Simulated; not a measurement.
```cif
data_Bi4In4
_chemical_formula_sum 'In4 Bi4'
_space_group_name_H-M_alt 'Fm-3m'
_space_group_IT_number 225
_space_group_name_Hall '-F 4 2 3'
_cell_length_a 6.32661
_cell_length_b 6.32661
_cell_length_c 6.32661
_cell_angle_alpha 90.000
_cell_angle_beta 90.000
_cell_angle_gamma 90.000
loop_
_atom_site_label
_atom_site_type_symbol
_atom_site_symmetry_multiplicity
_atom_site_Wyckoff_symbol
_atom_site_fract_x
_atom_site_fract_y
_atom_site_fract_z
_atom_site_occupancy
In1 In 4 a 0.00000 0.00000 0.00000 1
Bi1 Bi 4 b 0.50000 0.50000 0.50000 1
```

**Question.** Which lines does a powder of this crystal give with Mo Kα radiation (λ = 0.71073 Å)?

**Answer.** Simulated powder pattern, Mo Kα, λ = 0.71073 Å (kinematic, ideal powder, no thermal factors, no anomalous dispersion; the 30 strongest lines at most, above 1 %, up to 2θ = 45°):

| 2θ (°) | I/Imax (%) | hkl |
|---|---|---|
| 11.17 | 14 | (111) |
| 12.90 | 100 | (200) |
| 18.28 | 83 | (220) |
| 21.47 | 8.9 | (311) |
| 22.44 | 32 | (222) |
| 25.97 | 16 | (400) |
| 28.34 | 4.4 | (331) |
| 29.10 | 45 | (420) |
| 31.94 | 34 | (422) |
| 33.94 | 3.6 | (511)+(333) |
| 37.05 | 10 | (440) |
| 38.82 | 3.7 | (531) |
| 39.39 | 21 | (442)+(600) |
| 41.62 | 14 | (620) |
| 43.23 | 1.3 | (533) |
| 43.75 | 12 | (622) |

The structure was relaxed: PBE, not spin-polarised, no dispersion term. This is a model phase: the elements were set into a structure type, and it need not exist. Worked out with spglib and pymatgen to 0.01 Å.
